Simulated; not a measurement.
SrZrO$_{3}$:
```
SrZrO3
1.0
    4.09581     0.00000     0.00000
    0.00000     4.09581     0.00000
    0.00000     0.00000     4.09581
Sr Zr O
1 1 3
Direct
  0.50000   0.50000   0.50000
  0.00000   0.00000   0.00000
  0.00000   0.50000   0.00000
  0.50000   0.00000   0.00000
  0.00000   0.00000   0.50000
```

x, y and z are the axes in which the lattice vectors are written.

Q: Give the high-frequency dielectric tensor and the Born effective charge tensors of the independent atoms from DFPT, DFT-LDA with PAW potentials.

A: 
ε∞:
```
4.62  0.00  0.00
0.00  4.62  0.00
0.00  0.00  4.62
```
Z* of atom 1 (Sr), rows: field, columns: displacement, in e:
```
2.57  0.00  0.00
0.00  2.57  0.00
0.00  0.00  2.57
```
Z* of atom 2 (Zr), rows: field, columns: displacement, in e:
```
5.99  0.00  0.00
0.00  5.99  0.00
0.00  0.00  5.99
```
Z* of atom 3 (O), rows: field, columns: displacement, in e:
```
-1.87   0.00   0.00
 0.00  -4.82   0.00
 0.00   0.00  -1.87
```

Space group Pm-3m (cubic perovskite). The workflow started from a Materials Project entry (that database holds measured and hypothetical structures alike); the Crystallography Open Database files this formula in space group No. 221, but the cells were not matched. Whether it is the stable phase at ambient conditions was not checked. The LDA relaxation kept the symmetry of its start. At this level the phase is dynamically unstable (imaginary phonons). No spin polarisation was allowed. Spin–orbit coupling is left out wherever it is not named.

Potentials: the later of the program's two PAW sets.
